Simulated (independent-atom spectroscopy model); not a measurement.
## X-ray reflectivity of Pt / Be / GaN

Simulated: specular X-ray reflectivity by Parratt recursion with Névot-Croce roughness and Henke factors; no beam divergence or background; θ is the grazing angle of incidence, not 2θ. Photon energy 8047.8 eV; layers from the top.

```csv
layer,density (g/cm³),thickness (nm),roughness of its top (nm)
Pt,21.07,6.05,1
Be,1.64,5.88,0.47
GaN,6.15,substrate,0.78
```

```tsv
θ (°)	log₁₀ R
0.1	-0.02
0.15	-0.03
0.2	-0.04
0.25	-0.05
0.3	-0.07
0.35	-0.12
0.4	-0.13
0.45	-0.17
0.5	-0.22
0.55	-0.31
0.6	-0.45
0.65	-0.65
0.7	-0.92
0.75	-1.24
0.8	-1.61
0.85	-2.08
0.9	-2.78
0.95	-3.31
1	-2.71
1.05	-2.42
1.1	-2.31
1.15	-2.32
1.2	-2.40
1.25	-2.54
1.3	-2.74
1.35	-2.97
1.4	-3.21
1.45	-3.45
1.5	-3.63
1.55	-3.74
1.6	-3.76
1.65	-3.75
1.7	-3.73
1.75	-3.74
1.8	-3.77
1.85	-3.83
1.9	-3.92
1.95	-4.02
2	-4.14
2.05	-4.26
2.1	-4.38
2.15	-4.49
2.2	-4.58
2.25	-4.67
2.3	-4.74
2.35	-4.81
2.4	-4.87
2.45	-4.94
2.5	-5.01
2.55	-5.09
2.6	-5.17
2.65	-5.26
2.7	-5.35
2.75	-5.44
2.8	-5.53
2.85	-5.62
2.9	-5.71
2.95	-5.80
3	-5.88
3.05	-5.97
```

The reflectivity stays below one half from 0.55° on. Away from its ends the grid shows 2 minima deeper than 0.02 in log₁₀ R, and log₁₀ R is -6.0 at 3.05°.
